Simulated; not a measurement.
# A trial form of Al2BP

Theory: DFT PBE+D3(BJ), scalar-relativistic, plane waves, PAW. Cutoff 420 eV, Gaussian smearing, Γ-centred meshes. Cell and atoms relax first on a coarse mesh and then on a finer one. In between, the cell is made exact in the group found at 0.06 Å. In metals the finer mesh still leaves noise of several meV/atom or more. The steps can't lower the symmetry of their start. No spin polarisation.

Recipe of this trial structure of Al2BP: two kinds of sheet stacked in turn (P3m1, No. 156) (elements of the layers in order: AlP (buckled-honeycomb type), AlB (AlSi type)).

```cif
data_structure
_symmetry_space_group_name_H-M 'P 1'
_symmetry_Int_Tables_number 1
_cell_length_a 3.8446
_cell_length_b 3.8446
_cell_length_c 8.1049
_cell_angle_alpha 90.000
_cell_angle_beta 90.000
_cell_angle_gamma 120.000
_cell_volume 103.75
loop_
_atom_site_label
_atom_site_type_symbol
_atom_site_fract_x
_atom_site_fract_y
_atom_site_fract_z
_atom_site_occupancy
Al1 Al 0.33333 0.66667 0.00000 1
Al2 Al 0.00000 0.00000 0.53361 1
B1 B 0.33333 0.66667 0.53361 1
P1 P 0.66667 0.33333 0.07371 1
```

Formation energies are uncorrected and refer to the elements' standard structures at the same level. The references include black phosphorus.

Problem. Where does the relaxation end?

Solution. The symmetry stays P3m1 (No. 156). The volume per atom shrinks by 41.4 %, from 25.9 to 15.2 Å³. The shortest distance goes from 2.22 Å (Al–B) to 2.10 Å (Al–B). The ratio c/a of the conventional cell changes by a factor of 0.66. The energy falls by about 0.48 eV/atom (the start's value is from the coarse mesh). Conventional cell: a = 3.701 Å, c = 5.121 Å. Al on its first site has 1 B at 2.10 Å and 3 P at 2.39 Å; around Al on its second site lie 3 B at 2.14 Å and 3 P at 2.92 Å; around B lie 4 Al at 2.10–2.14 Å and 3 P at 2.90 Å; P has 3 Al at 2.39 Å, 3 B at 2.90 Å and 3 Al at 2.92 Å.

Space group P3m1 (No. 156). a = 3.701 Å, b = 3.701 Å, c = 5.121 Å, α = 90.00°, β = 90.00°, γ = 120.00°
```tsv
atom	site	symmetry	x	y	z
Al	1b	3m.	0.3333	0.6667	0.9361
Al	1a	3m.	0.0000	0.0000	0.5337
B	1b	3m.	0.3333	0.6667	0.5269
P	1c	3m.	0.6667	0.3333	0.1442
```

Problem. How does it come out in energy, and is it a metal?

Solution. The formation energy is +0.36 eV/atom and the gap on the 12×12×10 mesh of the 4-atom cell is 0 eV (a metal).

A positive value: parting into the elements would lower its energy.

The last run used Gaussian smearing of 0.10 eV. A structure relaxed within its symmetry needn't be a true minimum. In all, the 4 runs took 4.1 min on 1 thread of Intel(R) Xeon(R) Processor @ 2.50GHz (Skylake/Cascade Lake), with other jobs on the host. Another cell of Al2BP relaxed alike, in P3m1, lies 269 meV/atom lower, so this cell isn't the stable form at this level.
